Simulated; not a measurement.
One crystal and one scan (tetragonal (Bain) path) at two levels, PBE (plane waves to 420 eV, PAW, scalar-relativistic) and PBEsol (plane waves to 420 eV, PAW, scalar-relativistic), each from its own relaxed cell and on its own mesh. The cell shown is that of PBE.

hypothetical Cu (diamond)

```xyz
2
Lattice="0.0000 2.6757 2.6757 2.6757 0.0000 2.6757 2.6757 2.6757 0.0000" Properties=species:S:1:pos:R:3 pbc="T T T"
Cu     1.3379     1.3379     1.3379
Cu     0.0000     0.0000     0.0000
```

Tetragonal (Bain) path: ratio = (stretch along [001]) / (stretch normal to [001]), with the cubic cell at 1. The volume and the fractional atomic positions are held.

E is the zero-smearing estimate. Cu is run without spin polarisation. Cu was placed on the diamond prototype; in this space group it isn't among the measured cells at hand, so it is a hypothetical phase, unless it forms under other conditions; the measured ambient cells at hand have space group No. 225. Cu was relaxed with its symmetry unable to fall. Meshes differ from point to point; differences under 0.01 eV/atom mean nothing. Percentages come from the unrounded values. Both scans cover ratio from 0.660 to 1.140.

| quantity | PBE | PBEsol | PBE − PBEsol |
|---|---|---|---|
| Lattice constant a (Å) | 5.351 | 5.231 | +0.120 (+2.3 %) |

PBE gives the higher value for: lattice constant a.

ΔE (eV/atom), each from the cubic cell at ratio 1 of its own level:

```
ratio    PBE  PBEsol
-----  -----  ------
0.660  -0.09   -0.12
0.694  -0.07   -0.10
0.707  -0.07   -0.09
0.729  -0.06   -0.08
0.763  -0.05   -0.06
0.797  -0.03   -0.04
0.831  -0.02   -0.03
0.866  -0.01   -0.02
0.900  -0.01   -0.01
0.934   0.00    0.00
0.969   0.00    0.00
1.000   0.00    0.00
1.003   0.00    0.00
1.037   0.00    0.00
1.071   0.00    0.00
1.106  -0.01   -0.01
1.140  -0.01   -0.02
```

(Under strain, the slope of the energy per volume gives the stress and its curvature an elastic modulus.)
